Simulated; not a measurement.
## CmSb, relaxed from a CuPt-type start to space group Fm-3m (read at 0.02 Å)

Level of theory: DFT, PBE, scalar-relativistic, collinear spin; plane waves to 420 eV with PAW datasets, Γ-centred 10×10×10 mesh, 0.05 eV Gaussian smearing; PAW files: the program's generated set soft_2.

```cif
data_structure
_symmetry_space_group_name_H-M 'R-3m:H'
_symmetry_Int_Tables_number 166
_cell_length_a 4.4619
_cell_length_b 4.4619
_cell_length_c 10.9596
_cell_angle_alpha 90.000
_cell_angle_beta 90.000
_cell_angle_gamma 120.000
_cell_volume 188.96
loop_
_atom_site_label
_atom_site_type_symbol
_atom_site_symmetry_multiplicity
_atom_site_Wyckoff_symbol
_atom_site_fract_x
_atom_site_fract_y
_atom_site_fract_z
_atom_site_occupancy
Cm1 Cm 3 b 0.66667 0.33333 0.83333 1
Sb1 Sb 3 a 0.00000 0.00000 0.00000 1
```

This is a trial structure: such lanthanide and actinide compounds mostly take the rock-salt structure.

Magnetic state: ferromagnetic, site spin moments Cm 6.79; Sb -0.07 μB.

Which orbitals carry the states at the Fermi level, and how many states are there?

Within 0.1 eV of it: Cm 6d 58 %, Sb 5p 30 %, Cm 5f 10 % (shares among the projected shells). The density of states at the Fermi level is about 0.28 states/eV per cell, averaged over 0.3 eV.

Density of states (tetrahedra, averaged over 0.4 eV; states/eV per cell of 2 atoms; energy in eV from the Fermi level; projections on Löwdin-orthogonalised atomic orbitals, summed over sites):

```csv
E,total,Cm 5f up,Cm 5f down,Sb 5p,Cm 6d up,Cm 6d down
-4.45,0.1,0.0,0.0,0.1,0.0,0.0
-4.05,0.7,0.1,0.0,0.3,0.1,0.0
-3.65,1.9,0.8,0.0,0.6,0.1,0.1
-3.25,16.4,15.3,0.0,0.7,0.1,0.1
-2.85,2.1,0.8,0.0,0.8,0.2,0.1
-2.45,0.8,0.1,0.0,0.5,0.1,0.1
-2.05,2.0,0.1,0.0,1.2,0.5,0.1
-1.65,4.4,0.1,0.1,2.5,0.7,0.8
-1.25,2.5,0.1,0.2,1.4,0.4,0.4
-0.85,1.2,0.0,0.2,0.6,0.2,0.1
-0.45,0.3,0.0,0.0,0.2,0.1,0.0
-0.05,0.3,0.0,0.0,0.1,0.1,0.1
0.35,2.8,0.0,2.0,0.1,0.1,0.4
0.75,13.9,0.0,13.2,0.1,0.3,0.3
1.15,1.8,0.0,1.0,0.2,0.4,0.2
1.55,1.1,0.0,0.2,0.1,0.5,0.1
1.95,1.4,0.0,0.1,0.1,0.7,0.3
2.35,1.8,0.0,0.1,0.1,0.8,0.4
2.75,2.6,0.0,0.1,0.2,1.3,0.5
3.15,2.9,0.0,0.0,0.2,1.5,0.6
3.55,1.9,0.0,0.0,0.2,0.3,0.9
3.95,2.9,0.0,0.0,0.3,1.0,1.0
4.35,2.5,0.0,0.0,0.3,0.4,1.3
4.75,1.6,0.0,0.0,0.3,0.4,0.4
5.15,2.6,0.0,0.0,0.4,0.4,1.1
5.55,1.8,0.0,0.0,0.3,0.2,0.6
5.95,1.6,0.0,0.0,0.3,0.1,0.4
```

Formal charges Cm³⁺, Sb³⁻ leave Cm³⁺ with an open 5f⁷ shell. The run still finds no gap: within 0.1 eV of the Fermi level the projected states are 58 % Cm 6d, 30 % Sb 5p, 10 % Cm 5f.

Hund's first rule gives Cm³⁺ with 7 f electrons 7 unpaired spins, a spin moment of 7 μB; the run has 6.79 μB on Cm (atomic spheres) and 7.18 f electrons on orthogonalised orbitals. The moment is close to the ion's, so in this run the shell is localised and nearly fully polarised.

Without a U the 5f levels of Cm lie too near the Fermi level, so their share of the states there, and what hangs on it, is overstated. Spin–orbit coupling, which matters for such heavy elements, is left out. The run wasn't fully tested for a lower electronic state. Site moments are of spin, integrated over atomic spheres.

Timing: the run behind this (2 atoms in its input, 2 SCF iterations) took 51 s of wall time on 2 threads of Arm Neoverse V1. Launch command: `dft run input.yaml --threads 2 --pin off --max-ram 3072MiB --backend cpu --events-out ev --progress --plain --runs-dir out`. The host was shared, so the time is rough. The program was a development build.
